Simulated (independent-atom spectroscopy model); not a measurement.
Calculated for a thin film: kinematic factor at the mean atomic weight, Rutherford cross section in the laboratory frame with L'Ecuyer screening, area = atoms × cross section. Energy loss, isotope splitting and nuclear resonances are left out, resolution is ideal, and atoms about as light as the ion give no peak. Conditions: 1 MeV ⁴He ions, scattering angle 120°.

Q: Which composition gives this spectrum?

```
energy (keV)  relative intensity
         464                 3.9
         847                16.5
         916               100.0
```

In this model the signal per atom, relative to the largest, is 0.0194 for the peak at 464, 0.329 for the peak at 847, 1.00 for the peak at 916.

A. BaGeO₃
B. Ba₁₀Ge₇O₃
C. Ba₃GeO
D. Ba₂GeO₄

A: D. Assignments: 464 O, 847 Ge, 916 Ba. Intensity over signal per atom gives O 3.9/0.0194 ≈ 200, Ge 16.5/0.329 ≈ 50, Ba 100.0/1.00 ≈ 100, in the ratio 4 : 1 : 2.
